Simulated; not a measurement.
According to r²SCAN in a plane-wave PAW code, YSi₂Pd₂ in the tetragonal phase (I4/mmm; Y on 2a, Pd on 4d, Si on 4e) relaxes to a = 4.134 Å, c = 9.929 Å. Its formation energy from the elements is -990 meV/atom, with no fitted shifts.

Electronic character: metallic (no gap).

The bulk modulus is 1400 kbar. Bader charges are Y +1.77, Pd -0.85, Si -0.04 e.

The workflow started from an entry of the Crystallography Open Database (COD). Whether it is the stable phase at ambient conditions was not checked. The cell was relaxed with r²SCAN under the symmetry of its start; whether a distortion lowers the energy is not shown. No spin polarisation was allowed. The references are the lowest solids computed at this level, not always the standard phases. Scalar-relativistic: spin–orbit coupling is off unless named, which matters more the heavier the elements.

Potentials: the later of the program's two PAW sets.
